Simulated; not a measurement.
## How far is this TbS from the hull?

Level of theory: DFT PBE, scalar-relativistic, plane waves, PAW, and for the lanthanide a 4f-in-core norm-conserving potential. Settings: cutoff 690 eV, Γ-centred meshes spaced at most about 0.3 Å⁻¹, and about 0.25 Å⁻¹ or finer for metals (2π included), Gaussian smearing. No spin polarisation.

The zero of energy is the elements' standard structures at the same level; no fitted shifts are applied.

All energies are static (0 K, no zero-point motion). In Pm-3m, Fm-3m an odd number of valence electrons (the lanthanide is held trivalent, its 4f shell in the core) allows no gap without spin; another valence of the lanthanide, a larger cell or a magnetic state could open one. The reference form of S is held partly by dispersion forces, which this level lacks.

The competitors are the elements and 4 reference phases of this chemical system (from databases or known types: Tb2S3, Tb5S7, TbS, TbS2), relaxed at the same level; other known phases may be missing.

The candidate was reached from: SrHg type (Pm-3m).

```
Tb S
1.0
     3.41317    0.00000    0.00000
     0.00000    3.41317    0.00000
     0.00000    0.00000    3.41317
Tb S
1 1
Direct
  0.00000 0.00000 0.00000
  0.50000 0.50000 0.50000
```

Question: Where does it stand against these competitors?

Answer: Not the lowest form: another structure of the same formula lies lower. Its formation energy is -1.653 eV/atom. The lowest competing phase at this composition is this:

| phase | space group | source | share of atoms | ΔE_f (eV/atom) |
| --- | --- | --- | --- | --- |
| TbS | Fm-3m (No. 225) | Materials Project | 1.0000 | -2.003 |

The candidate lies 0.35 eV/atom above this phase. The candidate matches no cell in the subsets of the Crystallography Open Database and the Materials Project at hand. A phase this far over the hull is unlikely to be made. It has the caesium chloride type.

The lanthanide is trivalent by construction, without f bands, f moments or other valences. The reference runs of the other elements, and any phases without the lanthanide, used 420 eV, which shifts energies against them by under 10 meV/atom. The lanthanide's reference is the lowest of its hcp, dhcp and fcc cells.
